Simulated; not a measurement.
A run. Input:

Input:
```yaml
crystal:
  lattice:
    - [2.3193118398, 0.0, 0.0]
    - [0.0, 2.3193118398, 0.0]
    - [0.0, 0.0, 2.3193118398]
  atoms:
    - { symbol: B, position: [0.0, 0.0, 0.0] }
    - { symbol: N, position: [0.5, 0.5, 0.5] }
kpoints:
  mp_grid: { grid: [17, 17, 17] }
  band_path:
    path:
      - [[0.0, 0.0, 0.0], [0.0, 0.5, 0.0], [0.5, 0.5, 0.0], [0.0, 0.0, 0.0], [0.5, 0.5, 0.5], [0.0, 0.5, 0.0]]  # Γ-X-M-Γ-R-X
      - [[0.5, 0.5, 0.5], [0.5, 0.5, 0.0]]  # R-M
    npoints: 18
basis: { xc_grid: 2 }
hamiltonian:
  xc: pbe
  pseudopotentials: { kind: paw }
scf:
  n_extra_bands: 8
  convergence: { dr2_threshold: 0.0000000001 }
  occupations: { method: gaussian, width: 0.05 }
checkpoint: { write: metal.run }
output:
  forces: true
  stress: true
  eigenvalues: true
  cutoff_correction: 700 eV
  dos:
    e_range: [-15.0, 12.0]
    de: 0.05
    nscf_kmesh: { grid: [27, 27, 27] }
    projected: { site_lists: { cell: [B, N] } }
```

Output (shortened):

```
Pseudopotential: B, paw, valence charge 3
Pseudopotential: N, paw, valence charge 5
Functional definition: PBE
Crystal: 2 atoms, lattice volume = 12.476 Å³
Basis set: ecut = 420 eV, 251 PW (Γ), exchange–correlation on 32×32×32 points (8 copies of the dense FFT grid, shifted against one another)
Bands: 12, of which v1, the nominal top of the filled ones, is band 4 counted from 1 (3 counted from 0)
Symmetry: 48 space group operations
Space group: Pm-3m (ITA 221), of the structure as read, at distance tolerance 2.3e-5 Å
k-points: 165 of 4913
SCF iter   1: F=—  HF=-534.843571 eV  |F-HF|=—  |Δ(HF+E_count)|=         —  Δρ=1.36e-2  dr2=2.45e-2  ethr=1.77e-3  ⟨swp⟩=4.8  Hψ=9912  notcnv=0
preconditioner: auto → none
SCF iter   2: F=—  HF=-534.839344 eV  |F-HF|=—  |Δ(HF+E_count)|=   4.23e-3  Δρ=6.84e-3  dr2=6.30e-3  ethr=3.07e-4  ⟨swp⟩=1.0  Hψ=3300  notcnv=0  defer=179
SCF iter   3: F=—  HF=-534.838112 eV  |F-HF|=—  |Δ(HF+E_count)|=   1.23e-3  Δρ=3.82e-4  dr2=4.45e-6  ethr=7.87e-5  ⟨swp⟩=1.9  Hψ=1756  notcnv=0  defer=234
SCF iter   4: F=—  HF=-534.838077 eV  |F-HF|=—  |Δ(HF+E_count)|=   3.54e-5  Δρ=1.27e-4  dr2=1.51e-6  ethr=5.56e-8  ⟨swp⟩=2.1  Hψ=2056  notcnv=0  defer=234
SCF iter   5: F=—  HF=-534.838076 eV  |F-HF|=—  |Δ(HF+E_count)|=   1.68e-7  Δρ=2.94e-5  dr2=7.58e-8  ethr=1.88e-8  ⟨swp⟩=1.0  Hψ=1437  notcnv=0  defer=234
SCF iter   6: F=—  HF=-534.838076 eV  |F-HF|=—  |Δ(HF+E_count)|=   1.97e-9  Δρ=1.12e-6  dr2=1.06e-10  ethr=9.48e-10  ⟨swp⟩=1.9  Hψ=1813  notcnv=0  defer=234
SCF iter   7: F=-534.838076 eV  HF=-534.838076 eV  |F-HF|=3.64e-12  |Δ(HF+E_count)|=  3.80e-11  Δρ=2.63e-7  dr2=4.90e-12  ethr=1.25e-12  ⟨swp⟩=6.6  Hψ=7663  notcnv=0
SCF 1 converged in 7 iterations: F = -534.838076 eV  dr2 = 4.90e-12
NSCF: frozen V_eff on 110 k-points
NSCF: frozen V_eff on 560 k-points
SCF converged after 7 iterations
Free energy (F): -534.838076 eV
Harris-Foulkes:  -534.838076 eV  (|F-HF|=3.64e-12)
Internal energy: -534.837170 eV  (E = F + TS)
E sigma→0 (E₀):  -534.837623 eV
Entropy (-TS):   -0.000906 eV (-0.453 meV/atom)
Estimated correction to a cutoff of 700 eV: -0.005004 eV
Fermi energy:    12.557589 eV
--- Per-component energies (eV) ---
  E_band       = 36.541163
  E_kinetic    = 171.083838
  E_local      = -130.622768  (includes V_loc(G=0)·N_el)
  E_nonlocal   = 58.656598
  E_hartree    = 35.059479
  E_xc         = -90.584536
  E_vxc        = -112.585270  (∫ρ·V_xc dr)
  E_paw        = -204.281289  (= ΣΔE_a)
  E_vpaw       = -20.110305  (= ΣTr[D̂ρ^β])
  E_aug_tail   = 0.000087  (compensation charges beyond the density's cutoff)
  E_ewald      = -374.148578
  E_smearing   = -0.000906  (= −TS)
  E_closure    =  0.000000  (closes the sum)
  Σ components = -534.838076   (vs F -534.838076, Δ=0.00e0)
  [band-id]    e_kinetic+e_local+e_nonlocal+2·e_hartree+e_vxc+e_vpaw+e_augmentation_tail = 36.541138   (vs E_band 36.541163, Δ=-2.42e-5)
--- Forces (eV/Å), atoms counted from 1 ---
  atom   1  B      0.00000000     0.00000000     0.00000000
  atom   2  N      0.00000000     0.00000000     0.00000000
  max |Σ_I F_I| component: 0.0 eV/Å
--- Stress (GPa, compression-positive) ---
        0.019850       0.000000       0.000000
        0.000000       0.019850       0.000000
        0.000000       0.000000       0.019850
  P = ⅓ Tr σ = 0.0199 GPa (0.199 kbar)
--- Band table (eV; the first three rows and the last of 165) ---
  k-point 0: bands = ["-8.5307", "10.4862", "10.4862", "10.4862", "14.0978", "23.6118", "23.6118", "23.6118", "24.7310", "24.7310", "47.3510", "47.3510"]
  k-point 1: bands = ["-8.4569", "9.8910", "10.5485", "10.5485", "14.3806", "23.1825", "23.5051", "23.5051", "24.8267", "25.5653", "46.8379", "46.8379"]
  k-point 2: bands = ["-8.2368", "8.5338", "10.7328", "10.7328", "14.8916", "22.6135", "23.1907", "23.1907", "25.1139", "27.2671", "45.8538", "45.8538"]
  k-point 164: bands = ["1.4508", "7.3925", "7.6168", "7.6168", "11.4077", "11.4077", "11.5884", "15.9025", "40.3893", "40.4882", "40.4882", "49.1819"]
```

Cost: about 5 core-seconds (a rough figure) on shared cores.

The start of the workflow was typed in or built on a structure type; neither database checked (COD, Materials Project) lists it. It is not the phase usual at ambient conditions (space group No. 186, 194, 216). Symmetry was held in the PBE relaxation; whether a distortion lowers the energy is not shown. The volume moved by 32 % from the start of the relaxation. Its formation energy is positive at this level, so the cell may be metastable or incomplete.

Potentials: the later of the program's two PAW sets.

The program is a plane-wave DFT code.
